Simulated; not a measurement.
The relaxed structure here is a generated cell of TiC: the first start was made by placing the elements on the sites of a structure type, and the end was not matched to a known phase here, so it may be hypothetical. Known forms of TiC include space group No. 225.

The end point of a relaxation of TiC. Space group Pmma (No. 51). Computed with PBE (plane waves to 420 eV, PAW, scalar-relativistic).

Space group Pmma (No. 51); a = 5.3830 Å, b = 2.9012 Å, c = 2.7911 Å, α = 90.00°, β = 90.00°, γ = 90.00°

```tsv
atom	site	symmetry	x	y	z
C	2d	.2/m.	0.5000	0.5000	0.5000
Ti	2e	mm2	0.2500	0.0000	0.2382
```

Volume per atom: 10.90 Å³
Density: 4.56 g/cm³
Band gap: zero (metallic)
Density of states at the Fermi level: about 0.27 states/eV/atom (0.05 eV Fermi–Dirac broadening, 9×16×17 k-mesh)
Shortest distances: C–Ti 2.11 Å; C–C 2.69 Å; Ti–Ti 2.79 Å
k-mesh: 9×16×17

Band energies at high-symmetry points (eV from the Fermi level; labels of this space group; no spin-orbit coupling), from −5 eV up to 1.5 eV:

```
point                                       energies
-----  ---------------------------------------------
Γ            -2.93 -2.62 -1.65 -0.27 -0.19 0.90 1.02
X      -3.37 -3.37 -2.18 -2.18 -1.70 -1.70 1.20 1.20
S                -4.72 -4.72 -2.79 -2.79 -0.67 -0.67
Y             -3.60 -3.16 -2.24 -1.46 0.07 1.17 1.47
Z            -4.15 -4.14 -1.48 -1.28 -0.57 0.28 1.13
U                            -2.84 -2.84 -1.55 -1.55
R      -4.22 -4.22 -3.76 -3.76 -2.77 -2.77 1.32 1.32
T       -4.46 -4.01 -3.79 -2.62 -0.35 0.39 1.14 1.24
```

No spin polarisation in the result.

The run could not lose the symmetry of its start, so the end can be a saddle point.

It was reached from a disturbed copy of a P4/mmm (No. 123) cell, against which it lies -0.35 eV/atom.
